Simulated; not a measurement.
# What DFT gives for Yb$_{3}$PbO

```yaml
crystal:
  lattice:
    - [4.84114, 0.00000, 0.00000]
    - [0.00000, 4.84114, 0.00000]
    - [0.00000, 0.00000, 4.84114]
  atoms:
    - { symbol: Pb, position: [0.00000, 0.00000, 0.00000] }
    - { symbol: O, position: [0.50000, 0.50000, 0.50000] }
    - { symbol: Yb, position: [0.00000, 0.50000, 0.50000] }
    - { symbol: Yb, position: [0.50000, 0.00000, 0.50000] }
    - { symbol: Yb, position: [0.50000, 0.50000, 0.00000] }
```

Method: PBE, no spin polarisation; PAW, plane waves to 420 eV, 5×5×5 Γ-centred mesh, fermi-dirac occupations (width 0.1 eV), atoms fixed.

**Electronic structure.** It is a metal, with about 0.55 states/eV a cell as the mean within 0.25 eV of the Fermi level, mostly Yb d (60 %) and Yb f (26 %).
**Contacts.** O–Yb at 2.42 Å: least valence density 0.31 e/Å³ and ELF 0.10 there. Pb–Yb at 3.42 Å: least valence density 0.13 e/Å³ and ELF 0.17 there. These are pseudo-fields; inside the PAW spheres they differ from the all-electron ones.

**Charges.** Bader charges in e: Yb +1.16, Pb -1.99, O -1.49. In the mean Yb gives up most and Pb takes most.
**Stress.** The pressure is 0.0 GPa (compression positive), so with the atoms held at these fractions the cell is close to zero pressure.

Origin: a database entry at a rescaled volume. Caveats: no spin polarisation, so a magnetic state may lie lower; f levels without a U or exact exchange are poorly placed.

Time and hardware: the run behind this (5 atoms in its input) took 64 s (wall time) on one thread (processor not recorded). The program was a development build.
